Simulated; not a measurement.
Au:
```xyz
2
Lattice="4.4748 0.0000 0.0000 -2.2374 3.8753 0.0000 0.0000 0.0000 26.0000" Properties=species:S:1:pos:R:3 pbc="T T F"
Au     0.0000     2.5836    13.0000
Au     2.2374     1.2918    13.0000
```
The layer is periodic in x and y and isolated along z.

Relaxed with PBE. Special points in fractions of this cell's reciprocal vectors: Γ (0.000, 0.000, 0.000); M (0.500, 0.000, 0.000); K (0.333, 0.333, 0.000).

Task: List the band energies nearest the Fermi level at these points for the unnamed program at the PBE level (PAW).

Result: In eV from the Fermi level; about four levels below and three above (degenerate sets whole), none deeper than 8.9 eV; … stands for higher levels left out; points with the same levels are listed once.

```csv
k,below,above
Γ,-2.40 -1.48 -1.48 -1.39,2.48 5.63 …
M,-1.85 -1.20 -1.10 -0.38,0.28 4.71 …
K,-1.08 -0.23 -0.06 -0.06,2.23 …
```

Space group P6/mmm (flat honeycomb). The layer was typed in or built on a layer type; whether it exists free-standing was not checked. It is flat by the symmetry kept. The cell was relaxed with PBE under the symmetry of its start; whether a distortion lowers the energy is not shown. Scalar-relativistic: spin–orbit coupling is off unless named, which matters more the heavier the elements.

Potentials: the later of the program's two PAW sets.
